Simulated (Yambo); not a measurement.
Yambo run on Ca2Ge (anti-fluorite, space group Fm-3m, No. 225). The wavefunctions are PBE (stringent potentials; Quantum ESPRESSO, PseudoDojo norm-conserving, 124 Ry, scalar-relativistic) ones on a 4×4×4 mesh (21 occupied bands); a = b = c = 5.0292 Å, α = β = γ = 60.00°.

Yambo input:

```
rim_cut
gw0
dyson
el_el_corr
HF_and_locXC
ppa
em1d
RandQpts= 1000000
RandGvec= 1 Ry
EXXRLvcs= 124 Ry
VXCRLvcs= 496 Ry
Chimod= "HARTREE"
% BndsRnXp
 7 | 304 |
%
NGsBlkXp= 12 Ry
% LongDrXp
 1.0 | 1.0 | 1.0 |
%
PPAPntXp= 27.2114 eV
% GbndRnge
 1 | 162 |
%
GTermKind= "BG"
DysSolver= "n"
ExtendOut
% QPkrange
 7 | 7 | 21 | 22 |
%
```

k points by index: 7 = X.

Table of the .qp output:

```
#    K-point    Band    Eo [eV]    E [eV]    E-Eo [eV]    Vxc [eV]    Vnlxc [eV]    Sc|Eo [eV]    Sc|E [eV]    dSc/dw|Eo [eV]    Re(Z)    Im(Z)
#
    7    21    0.000000    -0.684759    -0.684759    -10.82223    -12.35053    0.632523    0.843547    -8.384442    0.764449    -0.001930
    7    22    0.533935    0.449477    -0.084458    -8.193331    -4.809563    -3.492212    -3.468226    -7.742012    0.778500    -0.001918
```
(The two width columns are left out.) Convergence of these settings isn't established.

Spin-orbit coupling is not included.

Geometry relaxed with PBEsol.

The structure is a Materials Project entry; no match was found in the copy of COD used, and its stability was not checked.
